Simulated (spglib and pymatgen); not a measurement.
```cif
data_BaMg2P2
_chemical_formula_sum 'Ba1 Mg2 P2'
_space_group_name_H-M_alt 'P-3m1'
_space_group_IT_number 164
_space_group_name_Hall '-P 3 2"'
_cell_length_a 4.37428
_cell_length_b 4.37428
_cell_length_c 7.62669
_cell_angle_alpha 90.000
_cell_angle_beta 90.000
_cell_angle_gamma 120.000
loop_
_atom_site_label
_atom_site_type_symbol
_atom_site_symmetry_multiplicity
_atom_site_Wyckoff_symbol
_atom_site_fract_x
_atom_site_fract_y
_atom_site_fract_z
_atom_site_occupancy
Ba1 Ba 1 a 0.00000 0.00000 0.00000 1
Mg1 Mg 2 d 0.66667 0.33333 0.37814 1
P1 P 2 d 0.33333 0.66667 0.27875 1
```

Question: Which lines does a powder of this crystal give with neutron radiation (λ = 1.5401 Å)?

Answer: Simulated powder pattern, neutron, λ = 1.5401 Å (kinematic, ideal powder, no thermal factors, coherent scattering alone; the 30 strongest lines at most, above 1 %, up to 2θ = 90°):

```tsv
2θ (°)	I/Imax (%)	hkl
11.59	11	(0001)
23.30	2.4	(0002)
23.46	12	(1 0 -1 0)
26.24	70	(0 1 -1 1)+(1 0 -1 1)
33.30	57	(0 1 -1 2)+(1 0 -1 2)
35.26	20	(0003)
41.23	100	(1 1 -2 0)
42.79	59	(0 1 -1 3)+(1 0 -1 3)
42.97	5.6	(1 1 -2 1)
47.89	3.8	(1 1 -2 2)
47.98	3.3	(2 0 -2 0)
49.53	22	(2 0 -2 1)+(0 2 -2 1)
53.76	16	(0 1 -1 4)
53.99	24	(2 0 -2 2)+(0 2 -2 2)
55.35	55	(1 1 -2 3)
60.93	33	(2 0 -2 3)+(0 2 -2 3)
65.07	4.1	(2 1 -3 0)
65.94	21	(0 1 -1 5)+(1 0 -1 5)
66.35	28	(1 2 -3 1)+(2 1 -3 1)
69.93	11	(2 0 -2 4)
70.13	33	(1 2 -3 2)+(2 1 -3 2)
75.15	39	(3 0 -3 0)
75.97	3.2	(1 1 -2 5)
76.23	49	(1 2 -3 3)+(2 1 -3 3)
76.36	2.3	(3 0 -3 1)+(0 3 -3 1)
79.43	39	(1 0 -1 6)+(0 1 -1 6)
80.81	16	(2 0 -2 5)+(0 2 -2 5)
84.53	18	(1 2 -3 4)
85.83	31	(3 0 -3 3)+(0 3 -3 3)
89.52	33	(2 2 -4 0)
```

Coordinates from mp-8278 of the Materials Project (computed, not measured). (spglib and pymatgen; tolerance 0.01 Å.)
